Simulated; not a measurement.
An input:

Input:
```yaml
crystal:
  lattice:
    - [2.8851005372, 0.0, 0.0]
    - [-1.4425502686, 2.4985703577, 0.0]
    - [0.0, 0.0, 12.869]
  atoms:
    - { symbol: Al, position: [0.6666666667, 0.3333333333, 0.25] }
    - { symbol: Al, position: [0.3333333333, 0.6666666667, 0.75] }
    - { symbol: Ru, position: [0.3333333333, 0.6666666667, 0.41494] }
    - { symbol: Ru, position: [0.6666666667, 0.3333333333, 0.58506] }
    - { symbol: Ru, position: [0.6666666667, 0.3333333333, 0.91494] }
    - { symbol: Ru, position: [0.3333333333, 0.6666666667, 0.08506] }
    - { symbol: C, position: [0.0, 0.0, 0.5] }
    - { symbol: C, position: [0.0, 0.0, 0.0] }
kpoints:
  mp_grid: { grid: [9, 9, 2] }
basis: { xc_grid: 2 }
hamiltonian:
  xc: pbesol
  pseudopotentials: { paw: { folder: ./paw }, kind: paw }
scf:
  occupations: { method: gaussian, width: 0.05 }
relax:
  f_tol: 0.02
  max_steps: 150
  cell: {}
output: { eigenvalues: true }
```

**Question.** How many symmetry operations and irreducible k-points will the run report?

**Answer.** 24 operations, 24 of 162 k-points.

**Question.** With a cutoff of 420 eV, how many plane waves at Γ?

**Answer.** 1795.

It took very roughly 110 core-seconds on shared server cores.

Space group P6_3/mmc. The start of the workflow was typed in or built on a structure type; neither database checked (COD, Materials Project) lists it. Whether it is the stable phase at ambient conditions was not checked. The PBEsol relaxation kept the symmetry of its start; its stability against distortions is not shown here. The run is not spin-polarised.

Potentials: the earlier of the program's two PAW sets. The files were generated under PBE; for other functionals the program regenerates the frozen cores, and for LDA and PBEsol the local potential too.

The program is a plane-wave DFT code.
